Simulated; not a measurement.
Consider the following.

Si2N2O:
```
Si2N2O
1.0
    4.46070    -2.75865     0.00000
    4.46070     2.75865     0.00000
    0.00000     0.00000     4.86515
Si N O
4 4 2
Direct
  0.02568   0.32748   0.27106
  0.97432   0.67252   0.77106
  0.67252   0.97432   0.27106
  0.32748   0.02568   0.77106
  0.09414   0.34221   0.61622
  0.90586   0.65779   0.11622
  0.65779   0.90586   0.61622
  0.34221   0.09414   0.11622
  0.78792   0.21208   0.21818
  0.21208   0.78792   0.71818
```

This is the PBEsol-relaxed structure. Tensor components refer to the Cartesian frame of this cell.

Problem. All from the unnamed program at the PBEsol level (PAW), unless another level is named. Estimate the electronic dielectric constant ε∞ (DFPT).

Solution. 3.18 (xx), 3.44 (yy), 3.59 (zz).

Problem. Give the magnitude of the largest static χ(2) component.

Solution. 2.2 pm/V.

Problem. Give the Born charges (a third of the trace).

Solution. Si +3.33, N -2.34, O -1.99 e.

Space group Cmc2_1. The first step of the workflow began from a Materials Project structure, measured or hypothetical; the Crystallography Open Database files this formula in space group No. 36, but the cells were not matched. Its standing as an ambient phase is unchecked. The PBEsol relaxation kept the symmetry of its start; whether a distortion lowers the energy is not shown.

Potentials: the later of the program's two PAW sets.
